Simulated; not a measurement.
# TlHg3: frozen-core PAW against all-electron methods

```
CELL_PARAMETERS angstrom
4.62400 0.00000 0.00000
0.00000 4.62400 0.00000
0.00000 0.00000 4.53152
ATOMIC_POSITIONS crystal
Tl 0.00000 0.00000 0.00000
Hg 0.00000 0.50000 0.50000
Hg 0.50000 0.00000 0.50000
Hg 0.50000 0.50000 0.00000
```

Atom numbers follow the list: Tl1, Hg2, Hg3, Hg4.

The cell is COD entry 1523185, as deposited and not checked against the literature; nothing was relaxed. The listed cell was then made from it by scaling, straining or moving an atom.

Spin–orbit coupling is left out, though it moves levels of the heavy atoms by tenths of an eV or more.

Methods: DFT, LDA, PAW with the program's default frozen-core files, scalar-relativistic; DFT, LDA, all-electron PAW with datasets made for the crystal, scalar-relativistic; DFT, LDA, all-electron LAPW, scalar-relativistic.

For PAW: a Γ-centred 9×9×9 k mesh, Fermi–Dirac smearing of 0.05 eV, cutoff 420 eV, no spin polarisation; the PAW files were made with PBE, and the program remakes their frozen cores for this functional. The crystal-made all-electron datasets (AE datasets) take a cutoff of 260 eV at this cell. LAPW targets a basis error of 0.5 meV/atom. The runs share mesh, smearing and spin set-up. Plane-wave (PAW) pressures include the program's estimate of the Pulay term.

Stress and pressure are positive in compression.

Spin–orbit coupling is left out, which moves gradients at and beside heavy atoms by some per cent and at worst by a factor of two.

In a metal, gradients converge slowly with the k mesh: the values move by tens of per cent from one mesh to another, at times in sign, so only the comparison on one mesh counts.

| quantity | PAW | AE datasets | LAPW |
| --- | --- | --- | --- |
| pressure (GPa) | -0.76 | -0.76 | -0.76 |
| largest principal field gradient Vzz at Tl1 (10²¹ V/m²) | -0.61 | -0.60 | – |
| largest principal field gradient Vzz at Hg2 (10²¹ V/m²) | -1.24 | -1.25 | – |
| largest principal field gradient Vzz at Hg4 (10²¹ V/m²) | -0.91 | -0.93 | – |

PAW's pressure differs from the LAPW value by about 0.01 GPa or less.

Cost: 3 timed runs behind this (inputs of 4 atoms) needed 13 to 93 s of wall time each, on one thread of Intel Xeon Platinum 8488C (Sapphire Rapids). Launch command: `dft run input.yaml --threads 1 --pin off --max-ram 4096MiB --backend cpu --events-out ev --progress --plain --runs-dir out`. The hosts were shared, and the program was a development build.
